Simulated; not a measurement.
Ba2Ti2N3F3 in space group P-4m2 (No. 115; Pearson symbol tP10) under volume change, r²SCAN (plane waves, PAW), shape and atoms relaxed at each volume.

| V (Å³/atom) | E − E(relaxed) (meV/atom) | P (GPa) | gap on the k-mesh (eV) |
|---|---|---|---|
| 12.578 | 53.4 | 15.11 | 1.62 |
| 12.993 | 22.3 | 9.15 | 1.62 |
| 13.408 | 5.2 | 4.16 | 1.61 |
| 13.822 | 0.0 | 0.00 | 1.60 |
| 14.237 | 4.6 | -3.44 | 1.59 |
| 14.652 | 17.3 | -6.25 | 1.58 |
| 15.066 | 36.4 | -8.48 | 1.55 |

**Question.** What does a third-order Birch–Murnaghan fit give for V₀, B₀ and B′?

**Answer.** V₀ = 13.82 Å³/atom, B₀ = 125 GPa, B′ = 5.4.

**Question.** How does the gap respond to pressure near equilibrium?

**Answer.** dE_g/d ln V ≈ -0.4 eV, so dE_g/dP = −(dE_g/d ln V)/B₀ ≈ 3.0 meV/GPa (for the gap sampled on this mesh).

The start of the workflow was typed in or built on a structure type; neither database checked (COD, Materials Project) lists it. Its standing as an ambient phase is unchecked. The cell was relaxed with r²SCAN under the symmetry of its start; its stability against distortions is not shown here. The workflow began spin-polarised and lost its moments. Spin–orbit coupling is left out wherever it is not named.

Potentials: the earlier of the program's two PAW sets. The files were generated under PBE; for other functionals the program regenerates the frozen cores, and for LDA and PBEsol the local potential too.
